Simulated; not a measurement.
**TaRh3: frozen-core PAW against all-electron methods**

```yaml
crystal:
  lattice:
    - [3.86000, 0.00000, 0.00000]
    - [0.00000, 3.86000, 0.00000]
    - [0.00000, 0.00000, 3.93720]
  atoms:
    - { symbol: Ta, position: [0.00000, 0.00000, 0.00000] }
    - { symbol: Rh, position: [0.00000, 0.50000, 0.50000] }
    - { symbol: Rh, position: [0.50000, 0.00000, 0.50000] }
    - { symbol: Rh, position: [0.50000, 0.50000, 0.00000] }
```

Atom numbers follow the list: Ta1, Rh2, Rh3, Rh4.

Conventional cell: a = 3.860 Å, b = 3.860 Å, c = 3.937 Å, α = 90.00°, β = 90.00°, γ = 90.00°. Around Ta (atom 1) lie 12 Rh at 2.73 to 2.76 Å. Around Rh (atom 2) lie 8 Rh at 2.73 to 2.76 Å and 4 Ta at 2.76 Å. Rh (atom 4) is surrounded by 4 Ta at 2.73 Å and 8 Rh at 2.76 Å.

The geometry is COD entry 1537859, unchecked; take it as a test cell. The listed cell was then made from it by scaling, straining or moving an atom.

Spin–orbit coupling is left out, though it moves levels of the heavy atoms by tenths of an eV or more.

Levels of theory: DFT, PBEsol, PAW with the program's default frozen-core files, scalar-relativistic; DFT, PBEsol, all-electron PAW with datasets made for the crystal, scalar-relativistic; DFT, PBEsol, all-electron LAPW, scalar-relativistic.

For PAW: a Γ-centred 9×9×9 k mesh, Fermi–Dirac smearing of 0.08 eV, cutoff 420 eV, no spin polarisation; the PAW files were made with PBE, and the program remakes their frozen cores for this functional. The crystal-made all-electron datasets (AE datasets) take a cutoff of 260 eV at this cell. LAPW targets a basis error of 1 meV/atom. The runs share mesh, smearing and spin set-up. Plane-wave (PAW) pressures include the program's estimate of the Pulay term.

Stress and pressure are positive in compression.

Spin–orbit coupling is left out, which moves gradients at and beside heavy atoms by some per cent and at worst by a factor of two.

In a metal, gradients converge slowly with the k mesh: the values move by tens of per cent from one mesh to another, at times in sign, so only the comparison on one mesh counts.

```
                             quantity     PAW  AE datasets    LAPW
                       pressure (GPa)   -8.21        -8.07   -8.07
                      stress xx (GPa)   -6.62        -6.49   -6.49
                      stress zz (GPa)  -11.39       -11.25  -11.25
field gradient Vzz at Rh2 (10²¹ V/m²)   -2.80        -2.77       –
field gradient Vzz at Rh4 (10²¹ V/m²)   -2.78        -2.74       –
```

PAW's pressure differs from the LAPW value by -0.14 GPa. Datasets made for the crystal and LAPW share parts of one code, so their agreement isn't an independent check.

Cost: 3 timed runs behind this (inputs of 4 atoms) needed 8.6 s to 2.3 min of wall time each, on one thread of Intel Xeon Platinum 8488C (Sapphire Rapids). Launch command: `dft run input.yaml --threads 1 --pin off --max-ram 4096MiB --backend cpu --events-out ev --progress --plain --runs-dir out`. The hosts were shared, and the program was a development build.
